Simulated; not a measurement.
BiClO (P4/nmm), relaxed and computed with several functionals (plane waves, PAW).

```tsv
functional	a (Å)	c (Å)	V (Å³/atom)	gap (eV)	ΔH_f (eV/atom)
r²SCAN+D4	3.889	7.427	18.72	3.01	-1.40
r²SCAN	3.894	7.579	19.15	2.99	-1.36
LDA	3.851	7.168	17.72	2.54	-1.35
```

Standing as an ambient phase not checked: BiClO, P4/nmm (Bi on 2c, Cl on 2c, O on 2a). Weakly bound layers, chains or molecules computed without a dispersion correction, so cells and soft constants are ill determined: BiClO, P4/nmm (Bi on 2c, Cl on 2c, O on 2a) with r²SCAN; BiClO, P4/nmm (Bi on 2c, Cl on 2c, O on 2a) with LDA. All cells were relaxed under the symmetry of their starts (and spin orders); stability against distortions was not tested throughout. Scalar-relativistic: spin–orbit coupling is off unless named, which matters more the heavier the elements.

Potentials: the later of the program's two PAW sets.

The program is a plane-wave DFT code.

Formation energies count from the lowest solids of the elements computed at the same level, not from gases.
